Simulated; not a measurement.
Given:

YB (rock salt, Fm-3m), a = 5.3666 Å, b = 5.3666 Å, c = 5.3666 Å, α = 90.00°, β = 90.00°, γ = 90.00°; the cell used has 2 atoms.

This is the r²SCAN-relaxed structure.

Problem. All from r²SCAN (plane waves, PAW), unless another level is named. Predict the electronic character.

Solution. metallic (no gap).

Problem. Next, the formation energy from the elements (no fitted shifts)?

Solution. 0.26 eV/atom.

Problem. Next, the density of states at the Fermi level?

Solution. 1.7 states/eV per atom (mean over ±0.08 eV).

Problem. Predict the gap with spin–orbit coupling.

Solution. none (metallic).

The cell is a constructed one: a structure type filled with these elements; neither database checked (COD, Materials Project) lists it. Whether it is the stable phase at ambient conditions was not checked. The r²SCAN relaxation kept the symmetry of its start. At this level the phase is mechanically unstable. No spin polarisation was allowed. The references are the lowest solids computed at this level, not always the standard phases. Spin–orbit coupling is left out wherever it is not named.

Potentials: the earlier of the program's two PAW sets. The files were generated under PBE; for other functionals the program regenerates the frozen cores, and for LDA and PBEsol the local potential too.
